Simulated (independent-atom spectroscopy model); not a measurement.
TbZn₃: electron backscattering and penetration

Material: TbZn₃, density 8.152 g/cm³ (from a DFT-relaxed cell). Simulated by single-scattering Monte Carlo in a thick homogeneous target (6000 tracks per energy, so values carry statistical noise): Dirac partial-wave elastic cross sections of free atoms and continuous slowing down by the Joy-Luo formula, without straggling or secondary electrons. Tracks are followed down to 3 % of the beam energy or 100 eV, whichever is larger.

Beam tilt 45° from the normal.

```
beam (keV)  backscatter coefficient  mean exit energy / beam energy  depth holding 99 % of tracks (nm)  median deposition depth (nm)  radius holding 90 % of exits (nm)
         2                     0.44                            0.71                                 34                           8.4                                 18
        15                     0.47                            0.77                                690                           190                                390
        50                     0.48                            0.78                               5000                          1400                               2800
```

Run: 1.6 s of CPU time on 1 thread of Intel(R) Xeon(R) Processor @ 2.60GHz (shared host), peak memory 0.87 GiB.
